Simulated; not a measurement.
## What DFT gives for MgC4

```
CELL_PARAMETERS angstrom
4.11233 0.00000 0.00000
0.00000 4.06517 0.00000
-0.90592 0.00000 5.94801
ATOMIC_POSITIONS crystal
C 0.74810 0.29280 0.74610
C 0.25190 0.79280 0.75390
C 0.25190 0.70720 0.25390
C 0.74810 0.20720 0.24610
C 0.60360 0.89040 0.40130
C 0.39640 0.39040 0.09870
C 0.39640 0.10960 0.59870
C 0.60360 0.60960 0.90130
Mg 0.00000 0.00000 0.00000
Mg 0.00000 0.50000 0.50000
```

The numbers come from plane-wave PAW DFT: r2SCAN, no spin polarisation, 500 eV, 6×6×4 Γ-centred k points, fermi-dirac occupations (width 0.1 eV). Nothing was relaxed.

Forces: The largest is on C1 (and as large on other atoms): 6.53 eV/Å, components (-6.06, 2.44, -0.04). It makes 57° with the line to a nearest neighbour, C7 at 1.75 Å.
Stress: The pressure is -16.6 GPa (compression positive), so with the atoms held at these fractions the cell would first shrink; the forces are large, so a full relaxation may end otherwise. The principal stresses -26.7, -19.3, -4.0 GPa differ, so its shape would change too.
Electronic structure: It is a metal, with about 5.5 states/eV a cell as the mean within 0.25 eV of the Fermi level, mostly C p (90 %).
Contacts: C–C at 1.75 Å: least valence density 1.04 e/Å³ and ELF 0.88 there. Mg–C at 2.08 Å: least valence density 0.30 e/Å³ and ELF 0.10 there. These are pseudo-fields; inside the PAW spheres they differ from the all-electron ones.
Formation energy: 2.06 eV an atom against the elements' usual phases (free molecules for gases, crystals otherwise, with no correction for O₂ or N₂), so at this geometry it isn't bound against them. Relaxing would lower it.

Origin: a known structure type with other elements, at an estimated volume, so it need not be a known compound. Caveats: atoms or cell far from equilibrium.

Time and hardware: the run behind this (10 atoms in its input) took 91 s (wall time) on one thread (processor not recorded). Command: `dft run input.yaml --threads 1 --pin off --max-ram 2560MiB --backend cpu --events-out ev --progress --plain --runs-dir out`. The program was a development build.
